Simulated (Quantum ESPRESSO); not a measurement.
**LiGaH4 (changed cell): field gradients at the nuclei**

```
GaLiH4
1.0
    3.18023    -3.42979     0.00000
    3.18023     3.42979     0.00000
    0.00000     0.00000     6.21148
Li Ga H
2 2 8
Cartesian
  3.18023  -0.54110   4.65861
  3.18023   0.54110   1.55287
  3.18023   2.21048   4.65861
  3.18023  -2.21048   1.55287
  3.18023   1.19602   3.40785
  3.18023  -1.19602   2.80364
  3.18023  -1.19602   0.30211
  3.18023   1.19602   5.90938
  5.07208  -0.30345   4.65861
  1.28837   0.30345   1.55287
  5.07208   0.30345   1.55287
  1.28837  -0.30345   4.65861
```
The cell was made here from a computed Materials Project entry: strained by +2 % along the third axis of the standard frame and by -1 % across it, atoms relaxed (PBE without dispersion, pw.x of a modified build of Quantum ESPRESSO, symmetry kept). The parent is LiGaH4 in Cmcm; whether this form has been observed was not checked. Stability against distortions was not tested.

Computed: field gradients by PBE PAW (JTH datasets; density from pw.x of Quantum ESPRESSO, gradients reconstructed from it by a script), 30 Ha, k-mesh 5×5×4 through Γ.

```csv
site,site symmetry,Vzz (10²¹ V/m²),η_Q,∣C_Q∣ (MHz)
"Li (atoms 1, 2)",m2m,under 0.2,–,under 0.19 (⁷Li)
"Ga (atoms 3, 4)",m2m,3.86,0.20,16.0 (⁶⁹Ga)
"H1 (atoms 5, 6, 7, 8)",m,1.06,0.18,0.073 (²H)
"H2 (atoms 9, 10, 11, 12)",m,1.14,0.12,0.079 (²H)
```

Quadrupole moments taken as inputs (sizes, barn, from the tables of PySCF and pymatgen): ⁷Li 0.0401, ⁶⁹Ga 0.171, ²H 0.00286.

Principal values are ordered |Vxx| ≤ |Vyy| ≤ |Vzz|, η = (Vxx − Vyy)/Vzz, and C_Q = eQVzz/h is given by its size. Cores are frozen. Against all-electron runs on small test molecules, this scheme's |Vzz| missed by −8 % on Ga, −3 to +1 % on H.
